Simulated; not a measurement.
TiPbO3 (cubic perovskite)

```xyz
5
Lattice="3.9192 0.0000 0.0000 0.0000 3.9192 0.0000 0.0000 0.0000 3.9192" Properties=species:S:1:pos:R:3 pbc="T T T"
Pb     0.0000     0.0000     0.0000
Ti     1.9596     1.9596     1.9596
O      0.0000     1.9596     1.9596
O      1.9596     1.9596     0.0000
O      1.9596     0.0000     1.9596
```

E(V) scan at fixed shape, V₀ the volume above. Symmetry pins the atoms to their sites.

Level of theory: PBEsol (plane waves to 420 eV, PAW, scalar-relativistic). k mesh 9×9×9 (Γ-centred), Fermi-Dirac smearing 0.05 eV. Compression counts positive. Spin-orbit coupling is left out, though Pb is heavy. This is a high-temperature form of TiPbO3. TiPbO3 is run without spin polarisation. TiPbO3 was relaxed with its symmetry unable to fall.

At one point of the scan the stress tensor (GPa) is:

```
   25.4      0.0      0.0
    0.0     25.4      0.0
    0.0      0.0     25.4
```

Q: Which point is it?
A) V/V₀ = 0.900
B) V/V₀ = 0.975
C) V/V₀ = 0.925
D) V/V₀ = 0.950

A: A, V/V₀ = 0.900

(Under strain, the slope of the energy per volume gives the stress and its curvature an elastic modulus.)
